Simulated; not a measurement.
A starting guess for Bi:

```yaml
crystal:
  lattice:
    - [3.28378, 0.00000, 0.00000]
    - [0.00000, 3.28378, 0.00000]
    - [0.00000, 0.00000, 3.28378]
  atoms:
    - { symbol: Bi, position: [0.00000, 0.00000, 0.00000] }
```

**Question.** What pressure does r²SCAN (plane waves, PAW) find here?

**Answer.** -1.3 GPa.

**Question.** Cell and atoms are relaxed under the start's symmetry. What changes?

**Answer.** The volume shrinks by 2.8 % and the energy changes by -4 meV/atom; space group Pm-3m. Structure at the end of this first relaxation, on a coarse k-mesh:
```yaml
crystal:
  lattice:
    - [3.25262, 0.00000, 0.00000]
    - [0.00000, 3.25262, 0.00000]
    - [0.00000, 0.00000, 3.25262]
  atoms:
    - { symbol: Bi, position: [0.00000, 0.00000, 0.00000] }
```

The start of the workflow was typed in or built on a structure type; neither database checked (COD, Materials Project) lists it. It is not the phase usual at ambient conditions (space group No. 166). The r²SCAN relaxation kept the symmetry of its start; whether a distortion lowers the energy is not shown. Spin–orbit coupling is left out wherever it is not named.

Potentials: the earlier of the program's two PAW sets. The files were generated under PBE; for other functionals the program regenerates the frozen cores, and for LDA and PBEsol the local potential too.
